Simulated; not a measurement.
The relaxed structure here is a generated cell of Ta2Si: the first start was made by placing the elements on the sites of a structure type, and the end was not matched to a known phase here, so it may be hypothetical.

One stationary structure of Ta₂Si. Computed with r2SCAN (plane waves to 500 eV, PAW, scalar-relativistic).

```cif
data_Si2Ta4
_chemical_formula_sum 'Si2 Ta4'
_space_group_name_H-M_alt 'P 1'
_space_group_IT_number 1
_cell_length_a 5.33525
_cell_length_b 6.17214
_cell_length_c 3.35863
_cell_angle_alpha 90.000
_cell_angle_beta 90.000
_cell_angle_gamma 90.000
loop_
_space_group_symop_operation_xyz
  'x, y, z'
loop_
_atom_site_label
_atom_site_type_symbol
_atom_site_fract_x
_atom_site_fract_y
_atom_site_fract_z
_atom_site_occupancy
Si1 Si 0.50000 0.50000 0.50000 1
Si2 Si 0.00000 0.00000 0.00000 1
Ta1 Ta 0.71091 0.85330 0.50000 1
Ta2 Ta 0.21091 0.64670 0.00000 1
Ta3 Ta 0.78909 0.35330 0.00000 1
Ta4 Ta 0.28909 0.14670 0.50000 1
```

**Question.** Find the space group and the Wyckoff positions (tolerance 0.01 Å).

**Answer.** Space group Pnnm (No. 58); a = 5.335 Å, b = 6.172 Å, c = 3.359 Å, α = β = γ = 90.00°

```json
[
 {"atom": "Si", "site": "2a", "symmetry": "..2/m", "x": "0.0000", "y": "0.0000", "z": "0.0000"},
 {"atom": "Ta", "site": "4g", "symmetry": "..m", "x": "0.2109", "y": "0.6467", "z": "0.0000"}
]
```

This is the AFLOW prototype AB2_oP6_58_a_g (as in Fe2C).

**Question.** Give the shortest distances between elements (the closest pairs, up to four, under 3.6 Å).

**Answer.** Si–Ta 2.45 Å; Ta–Ta 2.89 Å; Si–Si 3.36 Å.

```yaml
volume_per_atom: 18.43 Å³
density: 11.71 g/cm³
band_gap: zero (metallic)
Density of states at the Fermi level: about 0.32 states/eV/atom (0.05 eV Fermi–Dirac broadening, 9×8×14 k-mesh)
```

No spin polarisation in the result.

The run could not lower the symmetry of its start; a shaken copy of this end point relaxes with r2SCAN to Cmcm (No. 63), 0.61 eV/atom lower.
